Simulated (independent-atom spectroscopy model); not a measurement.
Peak areas are calculated for a homogeneous solid (computed cross sections, dipole angular factors, TPP-2M paths, tabulated binding energies of the elements, no chemical shifts). The TPP-2M gap parameter is set to 0, which shortens the paths if the solid is an insulator. Listed are full shells bound by more than 14 eV, with kinetic energy above 150 eV and area above 1 % of the strongest (a doublet is listed only if both partners pass the cuts on binding and kinetic energy, and then whole if its stronger partner passes 1 %); Auger lines and the 2s levels of N, O and F are left out, and shallow levels are bands in real solids. Conditions: photon energy 1486.7 eV, 90° between source and analyser; density 5.462 g/cm³.

Question: Every element of the compound shows at least one peak. Which elements are present, and in what ratio?

| binding energy (eV) | relative intensity |
| --- | --- |
| 23.1 | 14.8 |
| 24.4 | 7.7 |
| 29.2 | 11.0 |
| 29.8 | 7.6 |
| 43.8 | 8.6 |
| 120.8 | 33.3 |
| 124.9 | 17.2 |
| 155.8 | 73.8 |
| 157.7 | 50.9 |
| 180.1 | 17.9 |
| 298.8 | 100.0 |
| 310.6 | 50.8 |
| 392.0 | 42.2 |
| 1217.0 | 98.2 |
| 1248.1 | 46.6 |

In this model the signal per atom, relative to the largest, is 0.611 for the peak at 298.8, 1.00 for the peak at 1217.0.

Answer: Y₅Ge₃. Assignments: 23.1 Y 4p3/2, 24.4 Y 4p1/2, 29.2 Ge 3d5/2, 29.8 Ge 3d3/2, 43.8 Y 4s, 120.8 Ge 3p3/2, 124.9 Ge 3p1/2, 155.8 Y 3d5/2, 157.7 Y 3d3/2, 180.1 Ge 3s, 298.8 Y 3p3/2, 310.6 Y 3p1/2, 392.0 Y 3s, 1217.0 Ge 2p3/2, 1248.1 Ge 2p1/2. Intensity over signal per atom gives Y 100.0/0.611 ≈ 160, Ge 98.2/1.00 ≈ 98, in the ratio 5 : 3.
